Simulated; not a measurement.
Cs2ScAgCl6, in the lowest among the structures calculated here: Fm-3m (No. 225), cF40; a = 10.469 Å, b = 10.469 Å, c = 10.469 Å, α = 90.00°, β = 90.00°, γ = 90.00°; Cs 8c (0.250, 0.250, 0.250); Sc 4a (0.000, 0.000, 0.000); Ag 4b (0.500, 0.500, 0.500); Cl 24e (0.000, 0.000, 0.239). Method: r2SCAN (plane waves to 500 eV, PAW, scalar-relativistic). Element references, the lowest calculated here: Sc (P6₃/mmc), Ag (Fm-3m), Cs (Im-3m), Cl (Cmce); gases are represented by their molecular solids.

Total energies (eV/atom, σ → 0; comparable only within this code, potentials and settings):

| phase | E (eV/atom) |
|---|---|
| Cs2ScAgCl6 (Fm-3m) | -2763.858 |
| Sc (P6₃/mmc) | -2140.571 |
| Ag (Fm-3m) | -7603.941 |
| Cs (Im-3m) | -5685.926 |
| Cl (Cmce) | -1083.625 |
| AgCl (Fm-3m) | -4344.373 |

What is the formation energy of this Fm-3m form of Cs2ScAgCl6 from the elements?

E_f = -2763.858 − [2 × (-5685.926) + 1 × (-2140.571) + 1 × (-7603.941) + 6 × (-1083.625)] / 10 = -2.05 eV/atom (-20.5 eV per formula unit).

Static energies, no anion corrections, no zero-point energy. Values are rounded to 0.01 eV/atom. The compounds carry no spin polarisation.
